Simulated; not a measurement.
Problem. Each is relaxed and computed with PBEsol in a plane-wave PAW code. Which is the only one with a gap?
A. Mg3CdO4, Pm-3m (Mg on 3c, Cd on 1a, O on 3d, O on 1b)
B. Cd3As2, Pn-3m (Cd on 6d, As on 4b)
C. MgB2, P6/mmm (Mg on 1a, B on 2d)
D. BaCd2Ge2, I4/mmm (Ge on 4e, Cd on 4d, Ba on 2a)

Solution. A, Mg3CdO4, Pm-3m (Mg on 3c, Cd on 1a, O on 3d, O on 1b). Mg3CdO4: gap 1.09 eV (indirect); MgB2: metal; Cd3As2: metal; BaCd2Ge2: metal. Standing as an ambient phase not checked: Mg3CdO4, Pm-3m (Mg on 3c, Cd on 1a, O on 3d, O on 1b); Cd3As2, Pn-3m (Cd on 6d, As on 4b); BaCd2Ge2, I4/mmm (Ge on 4e, Cd on 4d, Ba on 2a). Perhaps ordered models of mixed-site phases: Mg3CdO4, Pm-3m (Mg on 3c, Cd on 1a, O on 3d, O on 1b). All cells were relaxed under the symmetry of their starts (and spin orders); stability against distortions was not tested throughout. The Pn-3m cell of Cd3As2 is unstable: it has three imaginary phonon modes at Γ (49i cm⁻¹), so its metallic result holds for this symmetry-held structure only. Spin–orbit coupling is left out wherever it is not named.

Potentials: the later of the program's two PAW sets.
